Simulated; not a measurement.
InI (space group Cmcm)

```yaml
crystal:
  lattice:
    - [2.43901, -6.44160, 0.00000]
    - [2.43901, 6.44160, 0.00000]
    - [0.00000, 0.00000, 4.81725]
  atoms:
    - { symbol: In, position: [0.39661, 0.60339, 0.75000] }
    - { symbol: In, position: [0.60339, 0.39661, 0.25000] }
    - { symbol: I, position: [0.14677, 0.85323, 0.75000] }
    - { symbol: I, position: [0.85323, 0.14677, 0.25000] }
```

The slice is a (010) plane (indices of the conventional cell) through the point (0.147, 0.853, 0.750) (fractional), spanned by u = [001] and v = [110] in vectors of this cell: u (4.82 Å) and v (4.88 Å, at 90° to u). It covers one period; positions are fractions (u, v).

Calculation: r2SCAN (plane waves to 500 eV, PAW, scalar-relativistic). k mesh 7×7×7. Near the nuclei the fields are pseudised (PAW); where an atom keeps semicore shells as valence, they peak there. InI was relaxed with its symmetry unable to fall. Spin-orbit coupling is left out, though I is heavy.

Three fields on this plane, each scaled to ten steps between its own extremes (0 low, 9 high; the total valence density on a logarithmic scale, the potential cut 8 eV below its top; x marks points blanked near nuclei; v = 0 in the bottom row):

Map A
```
|xxxxx016899999998610xxxx|
|xxxxx026899999998620xxxx|
|xxxx00478999899987400xxx|
|xxx0036788887888876300xx|
|000035777766666777753000|
|113467776543334567776431|
|667777764200000246777776|
|888887642000x00024678888|
|9998875200xxxxx002578899|
|999886400xxxxxxx00468899|
|99987630xxxxxxxxx0367899|
|99987630xxxxxxxxx0367899|
|99987630xxxxxxxxx0367899|
|999886400xxxxxxx00468899|
|9998875200xxxxx002578899|
|888887642000x00024678888|
|667777764200000246777776|
|113467776543334567776431|
|000035777766666777753000|
|xxx0036788887888876300xx|
|xxxx00478999899987400xxx|
|xxxxx026899999998620xxxx|
|xxxxx016899999998610xxxx|
|xxxxx006899999998600xxxx|
```

Map B
```
|xxxxx899741000147998xxxx|
|xxxxx999630000036999xxxx|
|xxxx89985100000158998xxx|
|xxx8998621000001268998xx|
|889998631111211113689998|
|999986311122222111368999|
|999753112223332221135799|
|776421122233x33222112467|
|4321111223xxxxx322111123|
|100001223xxxxxxx32210000|
|00000223xxxxxxxxx3220000|
|00001223xxxxxxxxx3221000|
|00000223xxxxxxxxx3220000|
|100001223xxxxxxx32210000|
|4321111223xxxxx322111123|
|776421122233x33222112467|
|999753112223332221135799|
|999986311122222111368999|
|889998631111211113689998|
|xxx8998621000001268998xx|
|xxxx89985100000158998xxx|
|xxxxx999630000036999xxxx|
|xxxxx899741000147998xxxx|
|xxxxx899841000148998xxxx|
```

Map C
```
|xxxxx986431000134689xxxx|
|xxxxx976431000134679xxxx|
|xxxx98754211111245789xxx|
|xxx9876543222223456789xx|
|999876543333333334567899|
|887765444444544444456778|
|666554444566666544445566|
|444433445788x88754433444|
|3222334578xxxxx875433222|
|111123468xxxxxxx86432111|
|00012356xxxxxxxxx6532100|
|00012357xxxxxxxxx7532100|
|00012356xxxxxxxxx6532100|
|111123468xxxxxxx86432111|
|3222334578xxxxx875433222|
|444433445788x88754433444|
|666554444566666544445566|
|887765444444544444456778|
|999876543333333334567899|
|xxx9876543222223456789xx|
|xxxx98754211111245789xxx|
|xxxxx976431000134679xxxx|
|xxxxx986431000134689xxxx|
|xxxxx986431000134689xxxx|
```

Q: Assign the maps to these fields: electron localisation function (ELF); valence electron density; electrostatic potential energy of an electron, from the cell's mean.

A: A is the electrostatic potential energy of an electron, from the cell's mean; B is the electron localisation function (ELF); C is the valence electron density.
